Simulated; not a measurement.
SCF settings study, ZnPtC₆N₆

We look at ZnPtC₆N₆: the coordinates of a database entry, unrelaxed (space group Fm-3m), with 14 atoms per cell. Forces or pressure are large there, so the entry is far from the computed equilibrium and may be faulty or of a sample under other conditions. Source: COD entry 4100930, which need not be the ambient phase.

```xyz
14
Lattice="0.0000 5.2610 5.2610 5.2610 0.0000 5.2610 5.2610 5.2610 0.0000" Properties=species:S:1:pos:R:3 pbc="T T T"
Zn    5.2610    5.2610    5.2610
Pt    0.0000    0.0000    0.0000
C     5.2610    5.2610    2.0297
C     5.2610    5.2610    8.4923
C     2.0297    5.2610    5.2610
C     8.4923    5.2610    5.2610
C     5.2610    2.0297    5.2610
C     5.2610    8.4923    5.2610
N     5.2610    5.2610    3.1114
N     5.2610    5.2610    7.4106
N     3.1114    5.2610    5.2610
N     7.4106    5.2610    5.2610
N     5.2610    3.1114    5.2610
N     5.2610    7.4106    5.2610
```

Numbers behind element symbols give the atom's place in this list.

Method: DFT, PBE, PAW, plane waves, scalar-relativistic in a development build ahead of 0.2.0.

| Setting | Value |
| --- | --- |
| Plane-wave cutoff | 420 eV |
| k-point mesh | 3×3×3 (Γ-centred) |
| Occupations | Fermi–Dirac smearing, 0.02 eV |
| Spin | off |

The starting density is a sum of atomic densities corrected by a trained network, so it is already close to self-consistency.

Gaps of semilocal functionals run low against measured ones.

Command:
```sh
dft run input.yaml --threads 2 --pin off --max-ram 5120MiB --backend cpu --events-out ev --progress --plain --runs-dir out
```

Machine: 2 threads of AMD EPYC 9R45 96-Core Processor (Zen 5) (shared host).

Each row changes the named settings. The search for lower states is off throughout, and rows that name a mixer don't switch to direct minimisation unless they say so. “A, then B” is a new run with the settings A changed by B. Counts include iterations that the program adds to test a close or to solve more bands, and some failed runs stop two short of their limit.

```csv
settings,iteration limit,outcome,wall time (s),result against the default run
default SCF settings,default,converged in 8 iterations,1.4,reference
"MSR1 mixing, preconditioner LDOS",70,converged in 8 iterations,1.3,the same free energy
fixed occupations,70,converged in 8 iterations,1.4,"free energy unchanged, zero-width estimate unchanged"
cutoff 350 eV,70,converged in 8 iterations,1.1,"free energy shifted by +41.9 meV/atom, so these numbers say nothing of the material, forces change by up to 0.032 eV/Å"
"Anderson, β 0.8, history 2, no preconditioner",70,converged in 25 iterations,2.7,the same free energy
"linear mixing, β 0.05, no preconditioner",70,not converged after 70 iterations,4.6,slow
"linear mixing, β 0.05, no preconditioner, then Kerker preconditioner added",70,not converged after 70 iterations,4.1,slow
"linear mixing, β 0.05, no preconditioner, then β raised to 0.5",70,not converged after 70 iterations,38,cycles
"linear mixing, β 0.05, no preconditioner, then iteration limit raised to 200",200,converged in 115 iterations,7.2,the same free energy
"linear mixing, β 0.05, no preconditioner, then mixing history raised to 8",70,converged in 14 iterations,1.8,the same free energy
direct minimisation,150,converged in 8 iterations,4.6,the same free energy
"Fermi–Dirac width 0.0005 eV, no switch to direct minimisation",70,converged in 8 iterations,1.4,"free energy unchanged, zero-width estimate unchanged"
iteration limit 10,10,converged in 8 iterations,1.6,the same free energy
"Gaussian smearing, width 0.15 eV",70,converged in 8 iterations,1.4,"free energy unchanged, zero-width estimate unchanged"
```

With the default settings (MSR1 mixing, preconditioner Resta) the run converges, with a gap of 5.35 eV on the k-mesh. At the default threshold and band count the same state takes 8 iterations at best (“default SCF settings”) and 115 at worst (“linear mixing, β 0.05, no preconditioner, then iteration limit raised to 200”). 3 of 14 runs gave no result.
